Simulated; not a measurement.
Simulated. Plane-wave DFT: natural occupations of the f shells on orthogonalised atomic orbitals at the end of the run, rising, by spin; atoms or cell relaxed as the task says.

```
cell
1.0
     0.0000    5.4283    5.4283
     5.4283    0.0000    5.4283
     5.4283    5.4283    0.0000
Ag Cl Gd Rb
1 6 1 2
Direct
  0.5000 0.5000 0.5000
  0.7537 0.2463 0.2463
  0.2463 0.2463 0.7537
  0.2463 0.7537 0.7537
  0.2463 0.7537 0.2463
  0.7537 0.2463 0.7537
  0.7537 0.7537 0.2463
  0.0000 0.0000 0.0000
  0.7500 0.7500 0.7500
  0.2500 0.2500 0.2500
```

Starting moments (μB): Gd 7.56; others 0.

cell charge: 0 e
spin: collinear
scf start: atoms
lower state search: off
functional: PBE
wave cutoff: 420 eV
k mesh: 4, 4, 4
k shift: 0, 0, 0 mesh steps
gaussian smearing: 0.02 eV
task: relax cell and atoms

How are the f shells occupied at the end?



```json
{"shell atom": "8", "shell element": "Gd", "shell spin": "up", "shell occupation 1 (e)": "1", "shell occupation 2 (e)": "1", "shell occupation 3 (e)": "1", "shell occupation 4 (e)": "1", "shell occupation 5 (e)": "1", "shell occupation 6 (e)": "1", "shell occupation 7 (e)": "1"}
{"shell atom": "8", "shell element": "Gd", "shell spin": "down", "shell occupation 1 (e)": "0", "shell occupation 2 (e)": "0.01", "shell occupation 3 (e)": "0.01", "shell occupation 4 (e)": "0.01", "shell occupation 5 (e)": "0.04", "shell occupation 6 (e)": "0.04", "shell occupation 7 (e)": "0.04"}
```

Caveats: Gd without a U keeps its half-filled shell, but its 4f levels lie too near the Fermi level; occupations loosely converged; open f or d shells may hold a state above the lowest.

Timing: the PBE cell relaxation behind this (10 atoms in its input) took 21 s of wall time on 8 threads of Arm Neoverse V1, with a peak memory of 1.2 GiB. The command was `dft run input.yaml --threads 8 --pin off --max-ram 14336MiB --backend cpu --events-out ev --progress --plain --runs-dir out`. The host was shared with other jobs. The program was a development build.
